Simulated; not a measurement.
ZnS:
```xyz
2
Lattice="0.0000 2.4831 2.4831 2.4831 0.0000 2.4831 2.4831 2.4831 0.0000" Properties=species:S:1:pos:R:3 pbc="T T T"
Zn     0.0000     0.0000     0.0000
S      2.4831     2.4831     2.4831
```

Relaxed with LDA.

**Question.** Decompose the optical modes at the zone centre into irreducible representations, and say which are infrared and Raman allowed.

**Answer.** Point group m-3m: Γ_opt = T1u. Infrared: T1u. Raman: none.

**Question.** Assign frequencies (DFPT, the unnamed program at the LDA level (PAW)).

**Answer.** T1u 122 cm⁻¹.

Space group Fm-3m (rock salt). This is a known high-pressure phase of the composition, computed here at zero pressure and temperature. The LDA relaxation kept the symmetry of its start; its stability against distortions is not shown here. As this level gives no gap, phonon frequencies hold no LO–TO term and depend on the k-mesh and smearing (Fermi–Dirac, 0.1 eV here).

Potentials: the earlier of the program's two PAW sets. The files were generated under PBE; for other functionals the program regenerates the frozen cores, and for LDA and PBEsol the local potential too.
